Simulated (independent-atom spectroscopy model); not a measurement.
Peak areas are calculated for a homogeneous solid (computed cross sections, dipole angular factors, TPP-2M paths, tabulated binding energies of the elements, no chemical shifts). The TPP-2M gap parameter is set to 0, which shortens the paths if the solid is an insulator. Listed are full shells bound by more than 14 eV, with kinetic energy above 150 eV and area above 1 % of the strongest (a doublet is listed only if both partners pass the cuts on binding and kinetic energy, and then whole if its stronger partner passes 1 %); Auger lines and the 2s levels of N, O and F are left out, and shallow levels are bands in real solids. Conditions: photon energy 1486.7 eV, 54.7° between source and analyser; density 5.336 g/cm³.

Question: Every element of the compound shows at least one peak. Which elements are present, and in what ratio?

| binding energy (eV) | relative intensity |
| --- | --- |
| 14.8 | 2.8 |
| 17.0 | 1.4 |
| 30.3 | 1.4 |
| 52.7 | 4.2 |
| 89.9 | 22.8 |
| 91.3 | 1.8 |
| 92.6 | 15.8 |
| 178.6 | 17.1 |
| 192.0 | 8.3 |
| 253.5 | 6.8 |
| 401.6 | 9.8 |
| 706.8 | 16.7 |
| 719.9 | 8.5 |
| 780.5 | 100.0 |
| 795.7 | 68.0 |
| 844.6 | 6.3 |
| 1063.0 | 32.8 |
| 1137.0 | 13.2 |
| 1293.0 | 6.6 |

In this model the signal per atom, relative to the largest, is 1.00 for the peak at 780.5, 0.445 for the peak at 706.8, 0.0978 for the peak at 401.6.

Answer: Ba₈Fe₃N₈. Assignments: 14.8 Ba 5p3/2, 17.0 Ba 5p1/2, 30.3 Ba 5s, 52.7 Fe 3p, 89.9 Ba 4d5/2, 91.3 Fe 3s, 92.6 Ba 4d3/2, 178.6 Ba 4p3/2, 192.0 Ba 4p1/2, 253.5 Ba 4s, 401.6 N 1s, 706.8 Fe 2p3/2, 719.9 Fe 2p1/2, 780.5 Ba 3d5/2, 795.7 Ba 3d3/2, 844.6 Fe 2s, 1063.0 Ba 3p3/2, 1137.0 Ba 3p1/2, 1293.0 Ba 3s. Intensity over signal per atom gives Ba 100.0/1.00 ≈ 100, Fe 16.7/0.445 ≈ 38, N 9.8/0.0978 ≈ 100, in the ratio 8 : 3 : 8.
